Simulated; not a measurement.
Starting cell, NaNbO3 (cubic perovskite):

```
CELL_PARAMETERS angstrom
      3.94835     0.00000     0.00000
      0.00000     3.94835     0.00000
      0.00000     0.00000     3.94835
ATOMIC_POSITIONS crystal
  Na 0.00000 0.00000 0.00000
  Nb 0.50000 0.50000 0.50000
  O  0.50000 0.50000 0.00000
  O  0.00000 0.50000 0.50000
  O  0.50000 0.00000 0.50000
```

In this cell atom 5 (O, nearest neighbour Nb at 1.974 Å; its periodic images, 3.9 Å or more away, move with it) is moved by u·(1.000, 0.000, 0.000) + v·(0.000, 0.000, 1.000); the rest is frozen.

Computed with r2SCAN (plane waves to 500 eV, PAW, scalar-relativistic). k mesh 7×7×7 (Γ-centred), Fermi-Dirac smearing 0.05 eV. E stands for the smeared free energy. NaNbO3 is run without spin polarisation. NaNbO3 was relaxed with its symmetry unable to fall. This is a high-temperature form of NaNbO3.

Changes of ΔE (eV/cell) from the point u = 0.000 Å, v = 0.000 Å when one coordinate moves alone (two changes are said to add if the coupling is within 5 % of the smaller one, nearly so within 20 %):

| point | change |
|---|---|
| u = 0.000 Å, v = -0.490 Å | 0.4637 |
| u = 0.000 Å, v = -0.245 Å | 0.0981 |
| u = -0.490 Å, v = 0.000 Å | 0.4637 |
| u = -0.245 Å, v = 0.000 Å | 0.0981 |
| u = 0.245 Å, v = 0.000 Å | 0.0981 |
| u = 0.490 Å, v = 0.000 Å | 0.4637 |
| u = 0.000 Å, v = 0.245 Å | 0.0981 |
| u = 0.000 Å, v = 0.490 Å | 0.4637 |

Task: Do the two effects add at u = 0.245 Å, v = -0.490 Å? Give the computed change.

Result: The sum of the single changes is 0.0981 + (0.4637) = 0.5618; the calculation gives 0.5939, so the coupling contributes 0.0321 (over 20 % of the smaller single change, not additive).

Task: What is the change at u = 0.490 Å, v = -0.490 Å, where both move, and how far is it from the sum?

Result: The sum of the single changes is 0.4637 + (0.4637) = 0.9274; the calculation gives 1.0552, so the coupling contributes 0.1278 (over 20 % of the smaller single change, not additive).

(For displaced atoms, the force is minus the slope of the energy, and its curvature is a force constant, which sets phonon frequencies.)
